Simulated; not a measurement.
# Computed energy against volume: Ni2Si (Co2Si type, space group Pnma)

Ni2Si (Co2Si type, space group Pnma)

Space group Pnma (No. 62); a = 5.021 Å, b = 3.731 Å, c = 7.076 Å, α = β = γ = 90.00°

```
atom  site  symmetry       x       y       z
----  ----  --------  ------  ------  ------
Ni      4c       .m.  0.0406  0.2500  0.7040
Ni      4c       .m.  0.1695  0.2500  0.0603
Si      4c       .m.  0.2130  0.2500  0.3854
```

E(V) scan at fixed shape, V₀ the volume above. The atoms relax within the cell's symmetry.

Calculation: PBE (plane waves to 420 eV, PAW, scalar-relativistic). k mesh 8×10×6 (Γ-centred), Fermi-Dirac smearing 0.05 eV. The energy includes the smearing's −TS. Compression counts positive. With the shape held, the modulus is that of even scaling; a crystal free to change shape is softer. Ni2Si is run without spin polarisation. Ni2Si was relaxed with its symmetry unable to fall. Relaxed Ni2Si has the space group of a phase filed in the COD or a table of measured cells, and wasn't matched to it further. The PAW data are the program's earlier set. The zero of ΔE is the relaxed starting cell.

| V/V₀ | ΔE (eV/atom) | P (GPa) |
|---|---|---|
| 0.940 | 0.027 | 14.1 |
| 0.952 | 0.017 | 10.9 |
| 0.964 | 0.009 | 7.9 |
| 0.976 | 0.004 | 5.1 |
| 0.988 | 0.001 | 2.4 |
| 1.000 | 0.000 | 0.0 |
| 1.012 | 0.001 | -2.3 |
| 1.024 | 0.004 | -4.4 |
| 1.036 | 0.008 | -6.4 |
| 1.048 | 0.014 | -8.2 |
| 1.060 | 0.022 | -9.9 |

Read from the data:

The pressure at the smallest volume is 14.1 GPa, the energy cost of the largest compression is 27 meV/atom and the energy cost of the largest expansion comes out as 22 meV/atom. The bulk modulus at fixed cell shape B₀ (third-order Birch-Murnaghan fit) is 196 GPa. The pressure derivative B₀′ (fit) is 4.7 and the equilibrium volume of the fit is 11.05 Å³/atom. The pressure for 5 % compression (fit) comes out as 11.4 GPa.

The 11 points together took very roughly 70 core-minutes.

(A scan under strain: stresses follow from slopes of the energy per volume, elastic moduli from its curvatures.)
